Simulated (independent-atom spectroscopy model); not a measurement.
**Data sheet for TlFeCuSe₂ from an independent-atom model**

Density 7.584 g/cm³ (from a DFT-relaxed cell); formula mass 482 g/mol; mass fractions Tl 42.4 %, Fe 11.6 %, Cu 13.2 %, Se 32.8 %.

**Electron-excited X-ray lines.** Calculated thin-foil intensities (RBEB ionisation, xraylib yields and rates) for an ideal detector. Only a fixed set of main lines is modelled (Kα, Kβ; from Sc Lℓ, Lη, Lα, Lβ1-4,6,15, Lγ1-3; from Gd Mα and Mβ, which are rough), and Siegbahn partners within 80 eV are merged at their weighted mean. Lines under 0.5 % are left out.

Conditions: 60 keV beam, spectrum up to 20 keV.

Peaks as energy (keV) (assignment, relative intensity): 0.615 (Fe Lℓ, 4.1), 0.628 (Fe Lη, 1.1), 0.705 (Fe Lα1,2, 38.5), 0.718 (Fe Lβ1, 11.0), 0.792 (Fe Lβ3,4, 2.2), 0.811 (Cu Lℓ, 3.1), 0.831 (Cu Lη, 0.74), 0.929 (Cu Lα1,2, 50.6), 0.949 (Cu Lβ1, 13.0), 1.022 (Cu Lβ3,4, 2.5), 1.204 (Se Lℓ, 4.5), 1.245 (Se Lη, 1.7), 1.379 (Se Lα1,2, 100.0), 1.419 (Se Lβ1, 42.7), 1.490 (Se Lβ3,4, 5.8), 2.270 (Tl Mα1,2, 74.6), 2.362 (Tl Mβ, 39.0), 6.400 (Fe Kα1,2, 40.5), 7.058 (Fe Kβ1,3, 5.4), 8.041 (Cu Kα1,2, 35.7), 8.905 (Cu Kβ1,3, 4.8), 8.953 (Tl Lℓ, 1.7), 10.172 (Tl Lα2, 3.4), 10.268 (Tl Lα1, 29.6), 11.208 (Se Kα1,2, 51.2), 11.931 (Tl Lβ4, 1.4), 12.213 (Tl Lβ1, 10.9), 12.269 (Tl Lβ2,15, 6.3), 12.390 (Tl Lβ3, 1.5), 12.494 (Se Kβ1,3, 7.7), 14.291 (Tl Lγ1, 2.2).

**Photoelectron survey.** Simulated survey. Each area is atoms × Dirac-Hartree-Slater cross section × dipole angular factor (unpolarised light) × TPP-2M mean free path, with flat transmission and tabulated elemental binding energies, so there are no chemical shifts. The TPP-2M gap parameter is set to 0, which shortens the paths if the solid is an insulator. At this photon energy non-dipole terms are ignored and TPP-2M is extrapolated. Listed are full shells bound by more than 14 eV, with kinetic energy above 150 eV and area above 1 % of the strongest (a doublet is listed only if both partners pass the cuts on binding and kinetic energy, and then whole if its stronger partner passes 1 %); Auger lines and the 2s levels of N, O and F are left out, and shallow levels are bands in real solids.

Conditions: photon energy 2984.3 eV, 90° between source and analyser.

| binding energy (eV) | assignment | relative intensity |
| --- | --- | --- |
| 52.7 | Fe 3p | 4.2 |
| 54.6 | Se 3d5/2 | 3.6 |
| 55.5 | Se 3d3/2 | 2.5 |
| 73.5 | Tl 5p3/2 | 7.1 |
| 75.1 | Cu 3p3/2 | 4.5 |
| 77.3 | Cu 3p1/2 | 2.4 |
| 91.3 | Fe 3s | 3.5 |
| 94.6 | Tl 5p1/2 | 3.4 |
| 117.8 | Tl 4f7/2 | 18.8 |
| 122.2 | Tl 4f5/2 | 15.0 |
| 122.5 | Cu 3s | 4.6 |
| 136.0 | Tl 5s | 3.2 |
| 160.7 | Se 3p3/2 | 18.7 |
| 166.5 | Se 3p1/2 | 9.9 |
| 229.6 | Se 3s | 14.3 |
| 385.0 | Tl 4d5/2 | 48.7 |
| 405.7 | Tl 4d3/2 | 34.8 |
| 609.5 | Tl 4p3/2 | 32.2 |
| 706.8 | Fe 2p3/2 | 19.7 |
| 719.9 | Fe 2p1/2 | 10.3 |
| 720.5 | Tl 4p1/2 | 13.8 |
| 844.6 | Fe 2s | 18.5 |
| 846.2 | Tl 4s | 11.0 |
| 932.7 | Cu 2p3/2 | 30.8 |
| 952.3 | Cu 2p1/2 | 16.1 |
| 1096.7 | Cu 2s | 22.0 |
| 1433.9 | Se 2p3/2 | 100.0 |
| 1474.3 | Se 2p1/2 | 51.8 |
| 1652.0 | Se 2s | 46.8 |
| 2389.0 | Tl 3d5/2 | 94.4 |
| 2485.0 | Tl 3d3/2 | 57.3 |
